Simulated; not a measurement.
A run. Input:

Input:
```yaml
crystal:
  lattice:
    - [6.9503582787, 0.0, 0.0]
    - [0.0, 4.4201997461, 0.0]
    - [0.0, 0.0, 7.5965147488]
  atoms:
    - { symbol: Y, position: [0.9876440534, 0.25, 0.7007999111] }
    - { symbol: Y, position: [0.0123559466, 0.75, 0.2992000889] }
    - { symbol: Y, position: [0.5123559466, 0.75, 0.2007999111] }
    - { symbol: Y, position: [0.4876440534, 0.25, 0.7992000889] }
    - { symbol: Ga, position: [0.3231851942, 0.25, 0.4222910767] }
    - { symbol: Ga, position: [0.6768148058, 0.75, 0.5777089233] }
    - { symbol: Ga, position: [0.1768148058, 0.75, 0.9222910767] }
    - { symbol: Ga, position: [0.8231851942, 0.25, 0.0777089233] }
    - { symbol: Pt, position: [0.2178875641, 0.25, 0.0946822402] }
    - { symbol: Pt, position: [0.7821124359, 0.75, 0.9053177598] }
    - { symbol: Pt, position: [0.2821124359, 0.75, 0.5946822402] }
    - { symbol: Pt, position: [0.7178875641, 0.25, 0.4053177598] }
kpoints:
  mp_grid: { grid: [6, 9, 6] }
hamiltonian:
  xc: r2scan
  pseudopotentials: { kind: paw }
scf:
  occupations: { method: gaussian, width: 0.1 }
relax:
  f_tol: 0.01
  max_steps: 60
  cell: { stress_tol: 0.015 }
output: { eigenvalues: true }
```

Output (shortened):

```
Pseudopotential: Y, paw, valence charge 11
Pseudopotential: Ga, paw, valence charge 13
Pseudopotential: Pt, paw, valence charge 18
Functional definition: r2SCAN
Crystal: 12 atoms, lattice volume = 233.380 Å³
Basis set: ecut = 500 eV, 5931 PW (Γ), exchange–correlation on 216×144×240 points (64 copies of the dense FFT grid, shifted against one another)
Bands: 101, of which v1, the nominal top of the filled ones, is band 84 counted from 1 (83 counted from 0)
Symmetry: 8 space group operations
Space group: Pnma (ITA 62), of the structure as read, at distance tolerance 6.2e-5 Å
k-points: 80 of 324
SCF 1 converged in 9 iterations: F = -80761.656208 eV  dr2 = 5.70e-8
relax step   1: F+E_penalty+E_count = -80761.65620824 eV  Δ(F+E_penalty+E_count) = +0.000e0 eV  max|allowed force component| = 2.179e-2 eV/Å  Δτ_max = 0.0000 Å  P = +0.012 GPa  Ω = 233.380 Å³  (9 SCF iters, dr2 threshold 1.00e-7 eV, accepted)
Crystal: 12 atoms, lattice volume = 233.165 Å³
Basis set: ecut = 500 eV, 5911 PW (Γ), exchange–correlation on 216×144×240 points (64 copies of the dense FFT grid, shifted against one another)
SCF 2 converged in 8 iterations: F = -80761.657152 eV  dr2 = 1.40e-8
relax step   2: F+E_penalty+E_count = -80761.65715155 eV  Δ(F+E_penalty+E_count) = -9.433e-4 eV  max|allowed force component| = 2.308e-2 eV/Å  Δτ_max = 0.0097 Å  P = +0.085 GPa  Ω = 233.165 Å³  energy of the carried Pulay correction = +8.087e-5 eV  (8 SCF …
Crystal: 12 atoms, lattice volume = 233.321 Å³
SCF 3 converged in 8 iterations: F = -80761.657469 eV  dr2 = 1.94e-9
relax step   3: F+E_penalty+E_count = -80761.65746875 eV  Δ(F+E_penalty+E_count) = -3.172e-4 eV  max|allowed force component| = 6.817e-3 eV/Å  Δτ_max = 0.0046 Å  P = -0.009 GPa  Ω = 233.321 Å³  energy of the carried Pulay correction = +2.223e-5 eV  (8 SCF …
Crystal: 12 atoms, lattice volume = 233.268 Å³
SCF 4 converged in 9 iterations: F = -80761.657553 eV  dr2 = 3.44e-10
relax step   4: F+E_penalty+E_count = -80761.65755337 eV  Δ(F+E_penalty+E_count) = -8.461e-5 eV  max|allowed force component| = 4.320e-3 eV/Å  Δτ_max = 0.0025 Å  P = +0.013 GPa  Ω = 233.268 Å³  energy of the carried Pulay correction = +4.221e-5 eV  (9 SCF …
Crystal: 12 atoms, lattice volume = 233.307 Å³
SCF 5 converged in 8 iterations: F = -80761.657559 eV  dr2 = 5.07e-10
relax step   5: F+E_penalty+E_count = -80761.65755927 eV  Δ(F+E_penalty+E_count) = -5.909e-6 eV  max|allowed force component| = 1.346e-3 eV/Å  Δτ_max = 0.0020 Å  P = -0.012 GPa  Ω = 233.307 Å³  energy of the carried Pulay correction = +2.757e-5 eV  (8 SCF …
Crystal: 12 atoms, lattice volume = 233.288 Å³
SCF 6 converged in 6 iterations: F = -80761.657569 eV  dr2 = 1.36e-10
relax step   6: F+E_penalty+E_count = -80761.65756864 eV  Δ(F+E_penalty+E_count) = -9.362e-6 eV  max|allowed force component| = 2.236e-4 eV/Å  Δτ_max = 0.0003 Å  P = -0.001 GPa  Ω = 233.288 Å³  energy of the carried Pulay correction = +3.475e-5 eV  (6 SCF …
Crystal: 12 atoms, lattice volume = 233.288 Å³
SCF 7 converged in 7 iterations: F = -80761.657538 eV  dr2 = 3.32e-12
relax step   7: F+E_penalty+E_count = -80761.65753822 eV  Δ(F+E_penalty+E_count) = +3.042e-5 eV  max|allowed force component| = 2.211e-4 eV/Å  Δτ_max = 0.0000 Å  P = -0.001 GPa  Ω = 233.288 Å³  stress off target by 2.92e-3 GPa  SCF on the basis re-selected at …
SCF converged after 7 iterations
Free energy (F): -80761.657538 eV
Harris-Foulkes:  -80761.657538 eV  (|F-HF|=4.37e-11)
Internal energy: -80761.625832 eV  (E = F + TS)
E sigma→0 (E₀):  -80761.641685 eV
Entropy (-TS):   -0.031706 eV (-2.642 meV/atom)
Fermi energy:    14.612999 eV
--- Per-component energies (eV) ---
  E_band       = -1407.958338
  E_kinetic    = 4243.430758
  E_local      = -17595.406590  (includes V_loc(G=0)·N_el)
  E_nonlocal   = 2699.447053
  E_hartree    = 7335.636936
  E_xc         = -1934.702486
  E_vxc        = -2498.193455  (∫ρ·V_xc dr)
  E_paw        = -57294.300321  (= ΣΔE_a)
  E_vpaw       = -3079.416341  (= ΣTr[D̂ρ^β])
  E_aug_tail   = 0.000457  (compensation charges beyond the density's cutoff)
  E_vtau       = 150.906035  (kinetic-family band-sum trace: ∫τ·v_τ [+ j·A + Jᵃ·Aᵃ] dr)
  E_ewald      = -18211.577567
  E_core_change = -4.154071  (= ΣΔE_core)
  E_smearing   = -0.031706  (= −TS)
  E_closure    =  0.000000  (closes the sum)
  Σ components = -80761.657538   (vs F -80761.657538, Δ=0.00e0)
--- Forces (eV/Å), atoms counted from 1 ---
  atom   1  Y     -0.00020483     0.00000000    -0.00019006
  atom   2  Y      0.00020483     0.00000000     0.00019006
  atom   3  Y      0.00020483     0.00000000    -0.00019006
  atom   4  Y     -0.00020483     0.00000000     0.00019006
  atom   5  Ga     0.00006686     0.00000000     0.00006261
  atom   6  Ga    -0.00006686     0.00000000    -0.00006261
  atom   7  Ga    -0.00006686     0.00000000     0.00006261
  atom   8  Ga     0.00006686     0.00000000    -0.00006261
  atom   9  Pt    -0.00002680     0.00000000    -0.00022112
  atom  10  Pt     0.00002680     0.00000000     0.00022112
  atom  11  Pt     0.00002680     0.00000000    -0.00022112
  atom  12  Pt    -0.00002680     0.00000000     0.00022112
  max |Σ_I F_I| component: 3.63e-18 eV/Å
--- Stress (GPa, compression-positive) ---
       -0.002924       0.000000       0.000000
        0.000000       0.000594       0.000000
        0.000000       0.000000      -0.000395
  P = ⅓ Tr σ = -0.0009 GPa (-0.009 kbar)
--- Band table (eV; the first three rows and the last of 80) ---
  k-point 0: bands = ["-85.9747", "-85.9747", "-85.9747", "-85.9747", "-39.5999", "-39.5994", "-39.5985", "-39.5982", "-39.5930", "-39.5926", "-39.5921", "-39.5920", "-39.5634", "-39.5621", "-39.5612", "-39.5604", "-29.5084", "-29.4948", "-29.4801", …
  k-point 1: bands = ["-85.9747", "-85.9747", "-85.9747", "-85.9747", "-39.5998", "-39.5993", "-39.5986", "-39.5982", "-39.5929", "-39.5926", "-39.5921", "-39.5920", "-39.5633", "-39.5622", "-39.5611", "-39.5604", "-29.5077", "-29.4962", "-29.4790", …
  k-point 2: bands = ["-85.9747", "-85.9747", "-85.9747", "-85.9747", "-39.5995", "-39.5991", "-39.5989", "-39.5985", "-39.5929", "-39.5927", "-39.5920", "-39.5920", "-39.5631", "-39.5625", "-39.5609", "-39.5605", "-29.5057", "-29.4993", "-29.4765", …
  k-point 79: bands = ["-85.9747", "-85.9747", "-85.9747", "-85.9747", "-39.5989", "-39.5989", "-39.5989", "-39.5989", "-39.5933", "-39.5933", "-39.5932", "-39.5932", "-39.5618", "-39.5618", "-39.5615", "-39.5615", "-29.4879", "-29.4879", "-29.4859", …
--- Relaxed structure (6 steps of the walk, 6 accepted, 1 SCFs on fresh bases) ---
  F+E_penalty+E_count = -80761.65753822 eV   max|allowed force component| = 2.211e-4 eV/Å   (the final SCF, on the basis selected at the relaxed cell)
  cell:  # Å, volume = 233.2876 Å³
    - [6.929225179176077, 0.0, 0.0]
    - [0.0, 4.420612512566342, 0.0]
    - [0.0, 0.0, 7.615957913902471]
  atoms:
    - { symbol: Y, position: [0.9870683613129044, 0.25, 0.7006041402585791] }
    - { symbol: Y, position: [0.012931638687095515, 0.75, 0.2993958597414208] }
    - { symbol: Y, position: [0.5129316386870955, 0.75, 0.20060414025857914] }
    - { symbol: Y, position: [0.4870683613129045, 0.25, 0.7993958597414209] }
    - { symbol: Ga, position: [0.3241285384672484, 0.25, 0.4225117319064305] }
    - { symbol: Ga, position: [0.6758714615327513, 0.75, 0.5774882680935693] }
    - { symbol: Ga, position: [0.17587146153275157, 0.75, 0.9225117319064304] }
    - { symbol: Ga, position: [0.8241285384672485, 0.25, 0.07748826809356946] }
    - { symbol: Pt, position: [0.21933256869908802, 0.25, 0.09504514792092114] }
    - { symbol: Pt, position: [0.7806674313009119, 0.75, 0.9049548520790787] }
    - { symbol: Pt, position: [0.280667431300912, 0.75, 0.5950451479209212] }
    - { symbol: Pt, position: [0.7193325686990881, 0.25, 0.40495485207907883] }
```

Cost: very roughly 30 core-minutes on shared cores.

The first step of the workflow began from a Materials Project structure, measured or hypothetical; the Crystallography Open Database copy checked does not list it. Whether it is the stable phase at ambient conditions was not checked. The cell was relaxed with r²SCAN under the symmetry of its start; whether a distortion lowers the energy is not shown. The run is not spin-polarised. Scalar-relativistic: spin–orbit coupling is off unless named, which matters more the heavier the elements.

Potentials: the later of the program's two PAW sets.

The program is a plane-wave DFT code.
